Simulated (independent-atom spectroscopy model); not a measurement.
**Mo₂C: X-ray fluorescence**

Material: Mo₂C, density 9.112 g/cm³ (from a cell in the Crystallography Open Database). Simulated primary fluorescence of a thick homogeneous sample (Sherman equation, xraylib cascade cross sections); no secondary enhancement or detector response. Only a fixed set of main lines is modelled (Kα, Kβ; from Sc Lℓ, Lη, Lα, Lβ1-4,6,15, Lγ1-3; from Gd Mα and Mβ, which are rough), and Siegbahn partners within 80 eV are merged at their weighted mean. Lines under 1 keV or 0.3 % are left out.

Conditions: 8.048 keV photons, incidence 90°, take-off 30° from the surface.

```csv
energy (keV),assignment,relative intensity,depth (μm)
2.016,Mo Lℓ,2.8,0.56
2.120,Mo Lη,1.0,0.63
2.293,"Mo Lα1,2",100.0,0.75
2.395,Mo Lβ1,41.7,0.83
2.458,Mo Lβ6,0.76,0.88
2.467,"Mo Lβ3,4",15.0,0.89
2.518,"Mo Lβ2,15",4.2,0.93
2.623,Mo Lγ1,0.55,0.32
2.831,"Mo Lγ2,3",0.73,0.28
```

The depth is the 1/e sampling depth of each line in this geometry.

No peak is listed for C: its lines are not excited, lie outside the range or fall under the cut.
